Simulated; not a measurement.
Relaxed Cu3Au (Cu3Au type):

```yaml
crystal:
  lattice:
    - [7.56101, 0.00000, 0.00000]
    - [3.78050, 3.78050, 0.00000]
    - [0.00000, 0.00000, 3.78050]
  atoms:
    - { symbol: Cu, position: [0.75000, 0.50000, 0.50000] }
    - { symbol: Cu, position: [0.25000, 0.50000, 0.50000] }
    - { symbol: Cu, position: [0.00000, 0.50000, 0.00000] }
    - { symbol: Cu, position: [0.50000, 0.50000, 0.00000] }
    - { symbol: Cu, position: [0.25000, 0.00000, 0.50000] }
    - { symbol: Cu, position: [0.75000, 0.00000, 0.50000] }
    - { symbol: Au, position: [0.00000, 0.00000, 0.00000] }
    - { symbol: Au, position: [0.50000, 0.00000, 0.00000] }
```

A phonon eigenvector at M = (0.5, 0.5, 0.0) is frozen into this cell: atom i moves by Q times the vector below, so Q is the largest atomic displacement, in Å. The cell is held. (q is in reciprocal vectors of the primitive cell; the cell shown is doubled to hold the pattern.)

| atom | x | y | z |
|---|---|---|---|
| Cu1 | 1.000 | 0.000 | 0.000 |
| Cu2 | -1.000 | 0.000 | 0.000 |
| Cu5 | 0.000 | -1.000 | 0.000 |
| Cu6 | 0.000 | 1.000 | 0.000 |

Atoms not listed stay in place.

Computed with PBE (plane waves to 420 eV, PAW, scalar-relativistic). k mesh 12×12×12 (Γ-centred), Fermi-Dirac smearing 0.05 eV. Energies are smeared free energies. With partly filled bands, energies and forces of such displacements shift with the k mesh and the smearing. Cu3Au is run without spin polarisation. Cu3Au was relaxed with its symmetry unable to fall. Spin-orbit coupling is left out, though Au is heavy. ΔE is measured from the undisplaced structure.

```tsv
Q (Å)	ΔE (eV/cell)
-0.100	0.0301
-0.067	0.0134
-0.033	0.0033
0.000	0.0000
0.033	0.0033
0.067	0.0134
0.100	0.0301
```

Question: Which DFPT wavenumber at M = (0.5, 0.5, 0.0) belongs to this mode?
A) 102 cm⁻¹
B) 163 cm⁻¹
C) 80 cm⁻¹
D) 189 cm⁻¹

Answer: C, 80 cm⁻¹. The curvature of the scan gives 80 cm⁻¹

(A displaced cell: forces are minus the slopes of the energy, force constants its curvatures, and phonons follow from these.)
